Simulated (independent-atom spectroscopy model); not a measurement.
# Ion backscattering of Cs₂SbAuBr₆

Material: Cs₂SbAuBr₆, density 4.833 g/cm³ (from a DFT-relaxed cell). Calculated for a thin film: kinematic factor at the mean atomic weight, Rutherford cross section in the laboratory frame with L'Ecuyer screening, area = atoms × cross section. Energy loss, isotope splitting and nuclear resonances are left out, resolution is ideal, and atoms about as light as the ion give no peak.

Conditions: 2.3 MeV ⁴He ions, scattering angle 165°.

```tsv
energy (keV)	assignment	relative intensity	kinematic factor	cross section (b/sr)
1889	Br	100.0	0.8211	1.23
2021	Sb	35.4	0.8787	2.61
2043	Cs	82.2	0.8883	3.03
2123	Au	84.4	0.9232	6.23
```

**Question.** How do the shares of the listed intensity compare with the atomic fractions?

**Answer.** Br: 33.1 % of the intensity, 60.0 % of the atoms; Au: 28.0 % of the intensity, 10.0 % of the atoms; Cs: 27.2 % of the intensity, 20.0 % of the atoms; Sb: 11.7 % of the intensity, 10.0 % of the atoms. The Rutherford cross section grows roughly as Z².
